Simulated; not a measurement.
Consider the following.

AlN:
```cif
data_AlN
_chemical_formula_sum 'Al1 N1'
_space_group_name_H-M_alt 'P 1'
_space_group_IT_number 1
_cell_length_a 2.83565
_cell_length_b 2.83565
_cell_length_c 2.83565
_cell_angle_alpha 60.000
_cell_angle_beta 60.000
_cell_angle_gamma 60.000
loop_
_space_group_symop_operation_xyz
  'x, y, z'
loop_
_atom_site_label
_atom_site_type_symbol
_atom_site_fract_x
_atom_site_fract_y
_atom_site_fract_z
_atom_site_occupancy
Al1 Al 0.50000 0.50000 0.50000 1
N1 N 0.00000 0.00000 0.00000 1
```

This is the LDA-relaxed structure.

Question: All from plane-wave PAW LDA, unless another level is named. Estimate the electronic dielectric constant ε∞ (DFPT).

Answer: 5.04.

Question: And the Born charges (a third of the trace)?

Answer: Al +2.95, N -2.95 e.

Space group Fm-3m (rock salt). This is a known high-pressure phase of the composition, computed here at zero pressure and temperature. Symmetry was held in the LDA relaxation; phonons on a q-mesh show no instability. The volume moved by -39 % from the start of the relaxation, a trigonal HgO-type cell that relaxed into rock salt.

Potentials: the earlier of the program's two PAW sets. The files were generated under PBE; for other functionals the program regenerates the frozen cores, and for LDA and PBEsol the local potential too.
